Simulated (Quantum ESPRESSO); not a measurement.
Field gradients of Se from the PAW reconstruction of the field gradient on a scalar-relativistic PBE ground state (a modified build of Quantum ESPRESSO, JTH datasets), 20 Ha, k-mesh 5×5×5 through Γ:

```xyz
6
Lattice="5.6553 3.2651 1.6132 -5.6553 3.2651 1.6132 0.0000 -6.5302 1.6132" Properties=species:S:1:pos:R:3 pbc="T T T"
Se     0.6969     4.5372     2.6904
Se    -0.6969    -4.5372     2.1491
Se    -4.2777    -1.6650     2.6904
Se     4.2777     1.6650     2.1491
Se     3.5808    -2.8721     2.6904
Se    -3.5808     2.8721     2.1491
```
The cell comes from the Materials Project (a computed structure). It is Se in R-3; whether this form has been observed was not checked. Stability against distortions was not tested. Forces on the atoms reach 0.28 eV/Å at this level.

Vzz is the sum of three terms, each taken along its main axis: the smooth valence density, the ions (nucleus and frozen core) with the augmentation charges of all other spheres, and the all-electron minus smooth density in the atom's own sphere. The split hangs on the datasets.  Cores are frozen. Se had no test against all-electron runs.

```
site                         smooth valence density  ions and other spheres  own sphere  Vzz (a.u.)
---------------------------  ----------------------  ----------------------  ----------  ----------
Se (atoms 1, 2, 3, 4, 5, 6)                  -0.021                  -0.127           ?           ?
```

Question: Complete the blanks.

Answer: 
- Se (atoms 1, 2, 3, 4, 5, 6), own sphere: -5.666
- Se (atoms 1, 2, 3, 4, 5, 6), Vzz (a.u.): -5.813
